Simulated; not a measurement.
hypothetical GaN (space group Pnma)

```
GaN
1.0
    6.06454     0.00000     0.00000
    0.00000     3.29546     0.00000
    0.00000     0.00000     5.40893
Ga N
4 4
Direct
  0.66788   0.75000   0.90225
  0.83212   0.25000   0.40225
  0.33212   0.25000   0.09775
  0.16788   0.75000   0.59775
  0.32834   0.75000   0.89972
  0.17166   0.25000   0.39972
  0.67166   0.25000   0.10028
  0.82834   0.75000   0.60028
```

This relaxed cell (volume V₀) is scaled evenly in all directions, its shape held. The atoms relax within the cell's symmetry.

The numbers are results of PBE (plane waves to 420 eV, PAW, scalar-relativistic), not measurements. k mesh 6×10×6 (Γ-centred), Fermi-Dirac smearing 0.05 eV. Stress and pressure are positive under compression. GaN was placed on the given prototype; in this space group it isn't among the measured cells at hand, so it is a hypothetical phase, unless it forms under other conditions; the measured ambient cells at hand have space group No. 186 or 216. GaN was relaxed with its symmetry unable to fall.

At one point of the scan the stress tensor (GPa) is:

```
   -5.8      0.0      0.0
    0.0     -7.8      0.0
    0.0      0.0     -8.4
```

### Question
Which point is it?
A. V/V₀ = 1.100
B. V/V₀ = 1.060
C. V/V₀ = 1.040
D. V/V₀ = 1.020

### Answer
B, V/V₀ = 1.060

(A scan under strain: stresses follow from slopes of the energy per volume, elastic moduli from its curvatures.)
